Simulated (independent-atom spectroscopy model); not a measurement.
**Electron backscattering and penetration of Dy₂Sb₅**

Material: Dy₂Sb₅, density 7.735 g/cm³ (from a DFT-relaxed cell). Monte Carlo simulation with 6000 electron tracks, free-atom Dirac elastic cross sections and the Joy-Luo stopping power; no straggling, secondaries or channelling.

Beam tilt 60° from the normal.

```csv
beam (keV),backscatter coefficient,mean exit energy / beam energy,depth holding 99 % of tracks (nm),median deposition depth (nm),radius holding 90 % of exits (nm)
7,0.59,0.80,220,55,130
20,0.59,0.82,1200,300,630
25,0.60,0.82,1600,430,930
```

Run: 1.5 s of CPU time on 1 thread of Intel(R) Xeon(R) Processor @ 2.60GHz (shared host), peak memory 0.87 GiB.
